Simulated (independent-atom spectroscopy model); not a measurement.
Simulated ion backscattering from a thin film (Rutherford cross sections with L'Ecuyer screening, mean atomic weights, no energy loss or resonances); ideal resolution, and atoms about as light as the ion give no peak. Conditions: 2 MeV ⁴He ions, scattering angle 170°.

Question: Which composition gives this spectrum?

```csv
energy (keV),relative intensity
1749,100.0
1787,83.4
```

In this model the signal per atom, relative to the largest, is 0.719 for the peak at 1749, 1.00 for the peak at 1787.

A. Pr₂Sn₅
B. Pr₃Sn₅
C. Pr₃Sn
D. Pr₅Sn₃

Answer: B. Assignments: 1749 Sn, 1787 Pr. Intensity over signal per atom gives Sn 100.0/0.719 ≈ 140, Pr 83.4/1.00 ≈ 83, in the ratio 5 : 3.
